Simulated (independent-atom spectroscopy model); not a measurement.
Fe: electron backscattering and penetration

Material: Fe, density 7.87 g/cm³ (nominal value). Simulated by single-scattering Monte Carlo in a thick homogeneous target (6000 tracks per energy, so values carry statistical noise): Dirac partial-wave elastic cross sections of free atoms and continuous slowing down by the Joy-Luo formula, without straggling or secondary electrons. Tracks are followed down to 3 % of the beam energy or 100 eV, whichever is larger.

Beam tilt 30° from the normal.

```
beam (keV)  backscatter coefficient  mean exit energy / beam energy  depth holding 99 % of tracks (nm)  median deposition depth (nm)  radius holding 90 % of exits (nm)
         2                     0.32                            0.69                                 29                           8.4                                 15
         3                     0.33                            0.68                                 53                            15                                 30
        30                     0.33                            0.70                               2200                           670                               1300
```

Run: 1.2 s of CPU time on 1 thread of Intel(R) Xeon(R) Processor @ 2.60GHz (shared host), peak memory 0.87 GiB.
